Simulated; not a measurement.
RbAu:
```
CELL_PARAMETERS angstrom
      4.09622     0.00000     0.00000
      0.00000     4.09622     0.00000
      0.00000     0.00000     4.09622
ATOMIC_POSITIONS crystal
  Rb 0.50000 0.50000 0.50000
  Au 0.00000 0.00000 0.00000
```

Cartesian axes are those of the cell as given.

Problem. Give the high-frequency dielectric tensor and the Born effective charge tensors of the independent atoms from DFPT, r²SCAN in a plane-wave PAW code.

Solution. 
ε∞:
```
5.40  0.00  0.00
0.00  5.40  0.00
0.00  0.00  5.40
```
Z* of atom 1 (Rb), rows: field, columns: displacement, in e:
```
1.15  0.00  0.00
0.00  1.15  0.00
0.00  0.00  1.15
```
Z* of atom 2 (Au), rows: field, columns: displacement, in e:
```
-1.15   0.00   0.00
 0.00  -1.15   0.00
 0.00   0.00  -1.15
```

Static charges for comparison (Bader): Rb1 +0.78, Au2 -0.78 e. Born charges measure polarisation by displacement and can exceed these by far.

Space group Pm-3m (CsCl type). The first step of the workflow began from a Materials Project structure, measured or hypothetical; the Crystallography Open Database files this formula in space group No. 221, but the cells were not matched. Whether it is the stable phase at ambient conditions was not checked. The r²SCAN relaxation kept the symmetry of its start; its stability against distortions is not shown here. Spin–orbit coupling is left out wherever it is not named.

Potentials: the later of the program's two PAW sets.
